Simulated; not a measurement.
hypothetical MoTe₂ (fluorite type, space group Fm-3m)

```yaml
crystal:
  lattice:
    - [0.00000, 3.28038, 3.28038]
    - [3.28038, 0.00000, 3.28038]
    - [3.28038, 3.28038, 0.00000]
  atoms:
    - { symbol: Mo, position: [0.00000, 0.00000, 0.00000] }
    - { symbol: Te, position: [0.25000, 0.25000, 0.25000] }
    - { symbol: Te, position: [0.75000, 0.75000, 0.75000] }
```

In this cell atom 1 (Mo, nearest neighbour Te at 2.841 Å; its periodic images, 4.6 Å or more away, move with it) is moved by s along Cartesian z, unit vector (0.000, 0.000, 1.000); all other atoms and the cell stay fixed.

All values below come from PBEsol (plane waves to 420 eV, PAW, scalar-relativistic). k mesh 10×10×10 (Γ-centred), Fermi-Dirac smearing 0.05 eV. E stands for the smeared free energy. With partly filled bands, energies and forces of such displacements shift with the k mesh and the smearing. F∥ is the force on the atom along that direction. MoTe2 is run without spin polarisation. MoTe2 was placed on the fluorite prototype; in this space group it isn't among the measured cells at hand, so it is a hypothetical phase, unless it forms under other conditions. MoTe2 was relaxed with its symmetry unable to fall. Spin-orbit coupling is left out, though Te is heavy. The zero of ΔE is the undisplaced structure.

Q: Give the computed ΔE (eV/cell) and F∥ (eV/Å) at s (Å) = -0.280, -0.224, -0.056, 0.056, 0.112, 0.168, 0.224, 0.280.

A: 
| s (Å) | ΔE (eV/cell) | F∥ (eV/Å) |
|---|---|---|
| -0.280 | 0.229 | 1.831 |
| -0.224 | 0.140 | 1.365 |
| -0.056 | 0.008 | 0.278 |
| 0.056 | 0.008 | -0.278 |
| 0.112 | 0.032 | -0.594 |
| 0.168 | 0.075 | -0.955 |
| 0.224 | 0.140 | -1.365 |
| 0.280 | 0.229 | -1.831 |

(For displaced atoms, the force is minus the slope of the energy, and its curvature is a force constant, which sets phonon frequencies.)
